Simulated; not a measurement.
Relaxed-ion elastic tensor of B2Ir in space group P6/mmm (No. 191; Ir on 1a, B on 2d) in GPa (Voigt order), PBEsol in a plane-wave PAW code; density 13.42 g/cm³, 8.82 Å³ per atom.

```json
[
 {"": "1", "1": "407", "2": "306", "3": "248", "4": "0.0", "5": "0.0", "6": "0.0"},
 {"": "2", "1": "306", "2": "407", "3": "248", "4": "0.0", "5": "0.0", "6": "0.0"},
 {"": "3", "1": "248", "2": "248", "3": "384", "4": "0.0", "5": "0.0", "6": "0.0"},
 {"": "4", "1": "0.0", "2": "0.0", "3": "0.0", "4": "-47.5", "5": "0.0", "6": "0.0"},
 {"": "5", "1": "0.0", "2": "0.0", "3": "0.0", "4": "0.0", "5": "-47.5", "6": "0.0"},
 {"": "6", "1": "0.0", "2": "0.0", "3": "0.0", "4": "0.0", "5": "0.0", "6": "50.6"}
]
```

Is the crystal mechanically stable?

No: the smallest eigenvalue of C is -47.5 GPa.

A made-up cell: these elements were put on the sites of a structure type; neither database checked (COD, Materials Project) lists it. Whether it is the stable phase at ambient conditions was not checked. The cell was relaxed with PBEsol under the symmetry of its start. At this level the phase is dynamically unstable (imaginary phonons). The run is not spin-polarised. As this level gives no gap, shear constants depend on the k-mesh and smearing (Fermi–Dirac, 0.1 eV here). Scalar-relativistic: spin–orbit coupling is off unless named, which matters more the heavier the elements.

Potentials: the earlier of the program's two PAW sets. The files were generated under PBE; for other functionals the program regenerates the frozen cores, and for LDA and PBEsol the local potential too.
